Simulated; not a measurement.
Cs2NbF6:
```xyz
9
Lattice="6.3654 0.0000 0.0000 -3.1827 5.5126 0.0000 0.0000 0.0000 4.8789" Properties=species:S:1:pos:R:3 pbc="T T T"
Cs     3.1827     1.8375     1.4648
Cs     0.0000     3.6751     3.4141
Nb     0.0000     0.0000     0.0000
F      4.8940     0.8495     3.8547
F     -1.7113     4.6631     1.0241
F      3.1827     3.8136     3.8547
F      0.0000     1.6990     1.0241
F      1.4714     0.8495     3.8547
F      1.7113     4.6631     1.0241
```
The run started spin-polarised and ended ferromagnetic.

Cartesian axes are those of the cell as given.

Q: Give the high-frequency dielectric tensor and the Born effective charge tensors of the independent atoms from DFPT, PBEsol (plane waves, PAW).

A: 
ε∞:
```
4.12  0.00  0.00
0.00  4.12  0.00
0.00  0.00  2.52
```
Z* of atom 1 (Cs), rows: field, columns: displacement, in e:
```
1.40  0.00  0.00
0.00  1.40  0.00
0.00  0.00  1.39
```
Z* of atom 3 (Nb), rows: field, columns: displacement, in e:
```
4.53  0.00  0.00
0.00  4.53  0.00
0.00  0.00  3.55
```
Z* of atom 4 (F), rows: field, columns: displacement, in e:
```
-1.39   0.30  -0.53
 0.30  -1.05   0.31
-0.55   0.32  -1.05
```

Static charges for comparison (Bader): Cs1 +0.92, Nb3 +2.58, F4 -0.74 e. Born charges measure polarisation by displacement and can exceed these by far.

Space group P-3m1. The first step of the workflow began from a Materials Project structure, measured or hypothetical; the Crystallography Open Database files this formula in space group No. 164, but the cells were not matched. Its standing as an ambient phase is unchecked. The cell was relaxed with PBEsol under the symmetry of its start; whether a distortion lowers the energy is not shown. The final state is ferromagnetic, chosen from 4 collinear starts compared on coarse meshes (ties went to the first, and starts can fall back to one state), not a proven ground state. No Hubbard U is applied. Scalar-relativistic: spin–orbit coupling is off unless named, which matters more the heavier the elements.

Potentials: the later of the program's two PAW sets.
